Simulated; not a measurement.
In the unnamed program at the PBE level (PAW), ZrGeTe in the tetragonal phase (P4/nmm; Zr on 2c, Ge on 2a, Te on 2c) relaxes to a = 3.783 Å, c = 9.829 Å. Against the elements it lies at -77 kJ/mol-atom, with no fitted shifts.

Electronic character: metallic (no gap).

The first step of the workflow began from a Materials Project structure, measured or hypothetical; the Crystallography Open Database files this formula in space group No. 129, but the cells were not matched. Its standing as an ambient phase is unchecked. The PBE relaxation kept the symmetry of its start; whether a distortion lowers the energy is not shown. No spin polarisation was allowed. A crystal of weakly bound layers computed without a dispersion correction: the cell and the soft elastic constants depend strongly on that. The references are the lowest solids computed at this level, not always the standard phases. Spin–orbit coupling is left out wherever it is not named.

Potentials: the earlier of the program's two PAW sets.
